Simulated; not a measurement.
Crystals of one structure type (MoSi2 or CaC2 type), relaxed and computed with PBE in a plane-wave PAW code.

```tsv
crystal	a (Å)	V (Å³/atom)	ΔH_f (eV/atom)	spin order and moments (μB)
TiGe2	3.375	16.41	-0.26	not spin-polarised
FeGe2	3.293	14.69	0.15	ferromagnetic; net 0.64 per atom; largest site about 2.0
CoGe2	3.302	14.42	0.18	moments vanished
NiGe2	3.400	15.30	0.14	moments vanished
YGe2	3.564	21.25	-0.40	not spin-polarised
Ge2Pd	3.519	17.20	-0.07	not spin-polarised
TaGe2	3.399	16.46	-0.18	not spin-polarised
Ge2Pt	3.635	17.59	0.02	not spin-polarised
```

Spin orders computed, not proven ground states: FeGe2, MoSi2 or CaC2 type ferromagnetic. Constructed cells (a structure type filled with these elements, in neither database checked): TiGe2, MoSi2 or CaC2 type; FeGe2, MoSi2 or CaC2 type; CoGe2, MoSi2 or CaC2 type; NiGe2, MoSi2 or CaC2 type; YGe2, MoSi2 or CaC2 type; Ge2Pd, MoSi2 or CaC2 type; TaGe2, MoSi2 or CaC2 type; Ge2Pt, MoSi2 or CaC2 type. Began spin-polarised and lost the moments: CoGe2, MoSi2 or CaC2 type; NiGe2, MoSi2 or CaC2 type. All cells were relaxed under the symmetry of their starts (and spin orders); stability against distortions was not tested throughout. Rows with no word on spin ran without spin polarisation. Scalar-relativistic: spin–orbit coupling is off unless named, which matters more the heavier the elements.

Potentials: the later of the program's two PAW sets.

Formation energies count from the lowest solids of the elements computed at the same level, not from gases.
